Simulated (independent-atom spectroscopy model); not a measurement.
# X-ray reflectivity of VO₂ / HfO₂ / AlN / TiO₂ / SrTiO₃

Simulated: specular X-ray reflectivity by Parratt recursion with Névot-Croce roughness and Henke factors; no beam divergence or background; θ is the grazing angle of incidence, not 2θ. Photon energy 8047.8 eV; layers from the top.

| layer | density (g/cm³) | thickness (nm) | roughness of its top (nm) |
| --- | --- | --- | --- |
| VO₂ | 4.42 | 35.9 | 0.44 |
| HfO₂ | 8.63 | 18.7 | 0.32 |
| AlN | 3.08 | 11 | 0.19 |
| TiO₂ | 4.16 | 47.3 | 0.85 |
| SrTiO₃ | 5.12 | substrate | 0.93 |

| θ (°) | log₁₀ R |
| --- | --- |
| 0.06 | -0.01 |
| 0.07 | -0.01 |
| 0.08 | -0.01 |
| 0.09 | -0.02 |
| 0.1 | -0.02 |
| 0.11 | -0.02 |
| 0.12 | -0.02 |
| 0.13 | -0.02 |
| 0.14 | -0.03 |
| 0.15 | -0.03 |
| 0.16 | -0.03 |
| 0.17 | -0.04 |
| 0.18 | -0.04 |
| 0.19 | -0.04 |
| 0.2 | -0.05 |
| 0.21 | -0.05 |
| 0.22 | -0.06 |
| 0.23 | -0.06 |
| 0.24 | -0.07 |
| 0.25 | -0.08 |
| 0.26 | -0.09 |
| 0.27 | -0.11 |
| 0.28 | -0.14 |
| 0.29 | -0.19 |
| 0.3 | -0.33 |
| 0.31 | -0.80 |
| 0.32 | -0.67 |
| 0.33 | -0.41 |
| 0.34 | -0.48 |
| 0.35 | -0.86 |
| 0.36 | -1.87 |
| 0.37 | -0.87 |
| 0.38 | -0.60 |
| 0.39 | -0.62 |
| 0.4 | -0.88 |
| 0.41 | -1.52 |
| 0.42 | -2.97 |
| 0.43 | -1.89 |
| 0.44 | -1.75 |
| 0.45 | -1.95 |

The reflectivity stays below one half from 0.3° on. Away from its ends the grid shows 3 minima deeper than 0.02 in log₁₀ R, and log₁₀ R is -1.9 at 0.45°. Above the critical angle this step would barely resolve the fastest fringes.
